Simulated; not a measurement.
Bi2Te3:
```xyz
5
Lattice="4.3511 0.0000 0.0000 -2.1756 3.7682 0.0000 0.0000 0.0000 10.5648" Properties=species:S:1:pos:R:3 pbc="T T T"
Bi     0.0000     2.5121     2.0267
Bi     2.1756     1.2561     8.5381
Te     0.0000     0.0000     0.0000
Te     0.0000     2.5121     6.8061
Te     2.1756     1.2561     3.7588
```

Relaxed with PBEsol. Special points in fractions of this cell's reciprocal vectors: Γ (0.000, 0.000, 0.000); M (0.500, 0.000, 0.000); K (0.333, 0.333, 0.000); A (0.000, 0.000, 0.500); L (0.500, 0.000, 0.500); H (0.333, 0.333, 0.500).

Q: List the band energies nearest the valence-band maximum at these points for the unnamed program at the PBEsol level (PAW).

A: In eV from the valence-band maximum; about four levels below and three above (degenerate sets whole), none deeper than 8.9 eV; points with the same levels are listed once.

```
k                          below           above
-  -----------------------------  --------------
Γ   -1.45 -1.45 -0.71 -0.71 0.00  0.47 1.06 1.06
M        -2.32 -1.98 -1.21 -0.85  0.81 2.07 2.46
K  -2.42 -2.42 -1.44 -1.44 -1.40  0.91 2.62 2.62
A  -1.22 -1.22 -0.88 -0.88 -0.43  0.82 1.13 1.13
L        -1.99 -1.76 -0.86 -0.86  0.89 1.45 1.66
H  -3.29 -3.29 -1.97 -0.41 -0.41  1.69 1.69 1.95
```

Space group P-3m1 (La2O3 or Ni2Al3 type). The cell is a constructed one: a structure type filled with these elements; neither database checked (COD, Materials Project) lists it. It is not the phase usual at ambient conditions (space group No. 166). Symmetry was held in the PBEsol relaxation; its stability against distortions is not shown here. Scalar-relativistic: spin–orbit coupling is off unless named, which matters more the heavier the elements.

Potentials: the earlier of the program's two PAW sets. The files were generated under PBE; for other functionals the program regenerates the frozen cores, and for LDA and PBEsol the local potential too.
